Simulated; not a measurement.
A relaxation computed with an electronic-structure code, from input to last step.

```yaml
crystal:
  lattice:
    - [3.8710466094, 0.0, 0.0]
    - [-1.9355233047, 3.352424703, 0.0]
    - [0.0, 0.0, 3.3570789376]
  atoms:
    - { symbol: Sc, position: [0.0, 0.0, 0.0] }
    - { symbol: Si, position: [0.3333333333, 0.6666666667, 0.5] }
    - { symbol: Si, position: [0.6666666667, 0.3333333333, 0.5] }
basis:
  ecutwfc: 420
kpoints:
  mp_grid: { grid: [12, 12, 12] }
hamiltonian:
  xc: pbesol
scf:
  occupations: { method: gaussian, width: 0.1 }
output:
  forces: true
  stress: true
  eigenvalues: true
  write_density: true
  write_potential: true
  elf: true
  volumetric_format: npy
relax:
  adjacent_minimum: "off"
  f_tol: 0.008
  max_steps: 50
  cell: { stress_tol: 0.08, p_target: 15.0 }
```

```bash
dft run input.yaml --threads 1 --pin off --max-ram 2560MiB --backend cpu --events-out ev --progress --plain --runs-dir out
```

Computed with an electronic-structure code, DFT PBEsol, scalar-relativistic, plane waves, PAW.

Of 5 frames 4 are shown, positions in Å and forces in eV/Å; the SCF threshold varies from step to step. Steps run on the plane waves of an earlier cell, with a Pulay correction in the pressure. The basis is chosen afresh for the last frame, the zero of the energies, and at times for earlier ones too; energy and pressure can step there, also at an unchanged geometry. Where two frames share a geometry here, they differ by under 2 meV/atom and 0.3 GPa. The relaxation lowers the enthalpy F + PV at the target pressure, so the free energy itself can rise.

```xyz
3
Lattice="3.8710 0.0000 0.0000 -1.9355 3.3524 0.0000 0.0000 0.0000 3.3571" Properties=species:S:1:pos:R:3:forces:R:3 pbc="T T T" step=1 free_energy_over_end_meV_per_atom=4.20 pressure_GPa=15.96
Sc    0.0000    0.0000    0.0000    0.0000    0.0000    0.0000
Si    0.0000    2.2349    1.6785    0.0000    0.0000    0.0000
Si    1.9355    1.1175    1.6785    0.0000    0.0000    0.0000
3
Lattice="3.8866 0.0000 0.0000 -1.9433 3.3659 0.0000 0.0000 0.0000 3.3219" Properties=species:S:1:pos:R:3:forces:R:3 pbc="T T T" step=2 free_energy_over_end_meV_per_atom=6.32 pressure_GPa=15.86
Sc    0.0000    0.0000    0.0000    0.0000    0.0000    0.0000
Si    0.0000    2.2439    1.6610    0.0000    0.0000    0.0000
Si    1.9433    1.1220    1.6610    0.0000    0.0000    0.0000
3
Lattice="3.8976 0.0000 0.0000 -1.9488 3.3754 0.0000 0.0000 0.0000 3.3205" Properties=species:S:1:pos:R:3:forces:R:3 pbc="T T T" step=3 free_energy_over_end_meV_per_atom=-1.02 pressure_GPa=14.88
Sc    0.0000    0.0000    0.0000    0.0000    0.0000    0.0000
Si    0.0000    2.2503    1.6603    0.0000    0.0000    0.0000
Si    1.9488    1.1251    1.6603    0.0000    0.0000    0.0000
3
Lattice="3.8969 0.0000 0.0000 -1.9484 3.3748 0.0000 0.0000 0.0000 3.3193" Properties=species:S:1:pos:R:3:forces:R:3 pbc="T T T" step=5 free_energy_over_end_meV_per_atom=0.00 pressure_GPa=15.00
Sc    0.0000    0.0000    0.0000    0.0000    0.0000    0.0000
Si    0.0000    2.2499    1.6596    0.0000    0.0000    0.0000
Si    1.9484    1.1249    1.6596    0.0000    0.0000    0.0000
```

The run took 26 s on 1 thread of Arm Neoverse V2, on a shared host, peak memory 0.38 GiB.